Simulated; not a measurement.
Monolayer TiAs4Si2 (MA2Z4 (octahedral core, outer Z over the far inner Z)-type, P-3m1 in the vacuum cell, 7 atoms) under equal strain ε along x and y, atoms relaxed, DFT-r²SCAN+D4 with PAW potentials. Strained cells keep size and symmetry, so buckling is not allowed; words on stability below refer to the unstrained layer.

```
ε (%)  tension xx (N/m)
-----  ----------------
-4                -9.66
-2                -4.61
0                  0.01
2                  3.96
4                     ?
```

Task: Fit the shown tensions and predict the withheld one.

Result: A parabola gives σ = -0.03 + 213.6ε + (-688)ε² N/m, whose slope estimates C11 + C12. At ε = 0.04 that is 7.41 N/m. The run itself gave 7.27 N/m.

The layer was typed in or built on a layer type; whether it exists free-standing was not checked. Symmetry was held in the r²SCAN+D4 relaxation; whether a distortion lowers the energy is not shown. No spin polarisation was allowed.

Potentials: the later of the program's two PAW sets.
